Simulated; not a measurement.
**GaReSi — electric field gradients**

The cell is an entry of the Crystallography Open Database (COD) whose atoms were relaxed with PBE, the cell held.

```
CELL_PARAMETERS angstrom
3.19420 0.00000 0.00000
0.00000 3.19420 0.00000
0.00000 0.00000 8.05400
ATOMIC_POSITIONS crystal
Ga 0.50000 0.00000 0.91448
Ga 0.00000 0.50000 0.08552
Si 0.00000 0.50000 0.41551
Si 0.50000 0.00000 0.58449
Re 0.00000 0.50000 0.72968
Re 0.50000 0.00000 0.27032
```

Atom numbers follow the list; atoms alike are taken as one site, whose name carries the number of the first.

All values are calculated (DFT, r2SCAN, plane waves and PAW, scalar-relativistic, 500 eV cutoff, Γ-centred 10×10×4 k-points, Fermi–Dirac smearing 0.05 eV), not measured.

V_zz is the principal component of the electric field gradient with the largest magnitude, η = (V_xx − V_yy)/V_zz and C_Q = eQV_zz/h. Directions are in the Cartesian axes of the cell vectors above, for the atom listed; none is given where the gradient is under 0.02 or η is above 0.95.

**Question.** What field gradients does the calculation give at each kind of site?

**Answer.** 

```
site  first atom                                               first shell  V_zz (10²¹ V/m²)     η  direction of V_zz (x, y, z)
  Ga           1  8 Ga at 2.65–3.19 Å, 1 Si at 2.66 Å, 5 Re at 2.70–2.87 Å             -3.36  0.00               0.00 0.00 1.00
  Si           3       5 Re at 2.53–2.54 Å, 4 Si at 2.64 Å, 1 Ga at 2.66 Å             -1.65  0.00               0.00 0.00 1.00
  Re           5  5 Si at 2.53–2.54 Å, 5 Ga at 2.70–2.87 Å, 4 Re at 3.19 Å            -19.43  0.00               0.00 0.00 1.00
```

An axis of threefold or higher order runs through Ga, Si and Re, so V_zz lies along it and η is zero.

Spin–orbit coupling is left out, which by the program's warning shifts gradients at and beside heavy atoms such as Re by some per cent, and by up to a factor of two. With a gap of 0.3 eV under a smearing of 0.05 eV the band edges are partly filled, so small gradients can hang on the smearing and the k-mesh.

Hardware: 1 thread of Arm Neoverse V2 (aarch64; 32 cores open to the job, memory cap 3.0 GiB, no GPU), a shared host with a load of 0.5 a core. Wall time 34 s, CPU time 34 s, peak memory 0.63 GiB.
